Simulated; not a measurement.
Starting cell, YAl$_{3}$ (space group R-3m):

```xyz
12
Lattice="3.0318 1.7504 6.9669 -3.0318 1.7504 6.9669 0.0000 -3.5009 6.9669" Properties=species:S:1:pos:R:3 pbc="T T T"
Y      0.0000     0.0000    16.3311
Y      0.0000     0.0000     4.5697
Y      0.0000     0.0000     0.0000
Al     0.0000     1.5626    11.6274
Al     0.0000    -1.5626     9.2733
Al    -1.3532    -0.7813    11.6274
Al     1.3532     0.7813     9.2733
Al     1.3532    -0.7813    11.6274
Al    -1.3532     0.7813     9.2733
Al     0.0000     1.7504     6.9669
Al     1.5159     0.8752    13.9338
Al    -1.5159     0.8752    13.9338
```

The atoms are displaced by Q × the pattern below (from a DFPT mode at Γ, largest move 1; Q in Å), at fixed cell.

| atom | x | y | z |
|---|---|---|---|
| Y1 | 0.000 | 0.000 | -0.396 |
| Y2 | 0.000 | 0.000 | -0.396 |
| Y3 | 0.000 | 0.000 | -0.680 |
| Al4 | 0.000 | 0.395 | 0.919 |
| Al5 | 0.000 | 0.395 | 0.919 |
| Al6 | -0.342 | -0.197 | 0.919 |
| Al7 | -0.342 | -0.197 | 0.919 |
| Al8 | 0.342 | -0.197 | 0.919 |
| Al9 | 0.342 | -0.197 | 0.919 |
| Al10 | 0.000 | 0.594 | -0.220 |
| Al11 | -0.514 | -0.297 | -0.220 |
| Al12 | 0.514 | -0.297 | -0.220 |

Computed with LDA (plane waves to 420 eV, PAW, scalar-relativistic). k mesh 8×8×8 (Γ-centred), Fermi-Dirac smearing 0.05 eV. E stands for the smeared free energy. With partly filled bands, energies and forces of such displacements shift with the k mesh and the smearing. This structure of YAl3 comes from the Materials Project and wasn't matched to a measured cell, so whether it has been observed is unchecked. YAl3 is run without spin polarisation. YAl3 was relaxed with its symmetry unable to fall. ΔE is measured from the undisplaced structure. The last digit holds for this mesh only.

```tsv
Q (Å)	ΔE (meV/cell)
-0.180	1023.7
-0.150	704.1
-0.120	withheld
-0.090	249.9
-0.060	110.6
-0.030	27.6
0.000	0.0
0.030	27.6
0.060	110.6
0.090	249.9
0.120	withheld
0.150	704.1
0.180	1023.7
```

Task: Fit an even polynomial form (powers 2, 4) to the given rows and predict ΔE at Q = -0.120.

Result: Least squares on the 11 given rows: ΔE = (30610)·Q² + (30530)·Q⁴, in meV/cell with Q in Å; root-mean-square residual 0.06 meV/cell. At -0.120 the fit gives 447.1 meV/cell; the calculation gives 447.1 meV/cell, the same to the digits shown. The quadratic term alone would give 440.8 meV/cell.

(For displaced atoms, the force is minus the slope of the energy, and its curvature is a force constant, which sets phonon frequencies.)
